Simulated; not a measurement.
CaTiO3 (R3c), relaxed with PBE (plane waves, PAW): a = 5.458 Å, b = 5.458 Å, c = 13.604 Å, α = 90.00°, β = 90.00°, γ = 120.00°.

```
Quantity              Result
--------------------  ------
gap (eV)                3.00
ΔH_f (eV/atom)         -3.12
B₀ by P(V) fit (GPa)     115
```

The same phase is relaxed and computed with PBEsol in the same code. What are the cell and these values now?

a = b = 5.3995 Å, c = 13.3282 Å, α = β = 90.00°, γ = 120.00°.

gap (eV): 2.85
ΔH_f (eV/atom): -3.20
B₀ by P(V) fit (GPa): 142

Typed or built starts, not in the databases checked: CaTiO3, R3c (Ca on 6a, Ti on 6a, O on 18b). Began spin-polarised and lost the moments: CaTiO3, R3c (Ca on 6a, Ti on 6a, O on 18b) with PBE; CaTiO3, R3c (Ca on 6a, Ti on 6a, O on 18b) with PBEsol. All cells were relaxed under the symmetry of their starts (and spin orders); stability against distortions was not tested throughout.

Potentials: the earlier of the program's two PAW sets. The files were generated under PBE; for other functionals the program regenerates the frozen cores, and for LDA and PBEsol the local potential too.

The program is a plane-wave DFT code.

Formation energies count from the lowest solids of the elements computed at the same level, not from gases.
